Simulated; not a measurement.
ScAs$_{4}$Si$_{2}$:
```
CELL_PARAMETERS angstrom
      3.74527     0.00000     0.00000
     -1.87263     3.24350     0.00000
      0.00000     0.00000    46.00000
ATOMIC_POSITIONS crystal
  As 0.33333 0.66667 0.39097
  Si 0.66667 0.33333 0.41442
  As 0.66667 0.33333 0.46503
  Sc 0.00000 0.00000 0.50000
  As 0.33333 0.66667 0.53497
  Si 0.33333 0.66667 0.58558
  As 0.66667 0.33333 0.60903
```
The layer is periodic in x and y and isolated along z.

Relaxed with PBE. Special points in fractions of this cell's reciprocal vectors: Γ (0.000, 0.000, 0.000); M (0.500, 0.000, 0.000); K (0.333, 0.333, 0.000).

List the band energies nearest the Fermi level at these points for plane-wave PAW PBE with spin–orbit coupling.

In eV from the Fermi level; about four levels below and three above (degenerate sets whole), none deeper than 8.9 eV; points with the same levels are listed once.

```
k                    below                above
-  -----------------------  -------------------
Γ  -0.51 -0.51 -0.38 -0.38  1.19 1.19 1.31 1.31
M  -0.96 -0.96 -0.67 -0.67  0.15 0.15 0.73 0.73
K  -1.23 -1.23 -1.20 -1.20  2.04 2.04 2.08 2.08
```

Space group P-3m1 (MA2Z4 (octahedral core, outer Z over the far inner Z)-type). The layer was typed in or built on a layer type; whether it exists free-standing was not checked. The cell was relaxed with PBE under the symmetry of its start; its stability against distortions is not shown here. The workflow began spin-polarised and lost its moments. The cell computed holds one magnetic atom, so no antiferromagnetic order was within reach.

Potentials: the later of the program's two PAW sets.
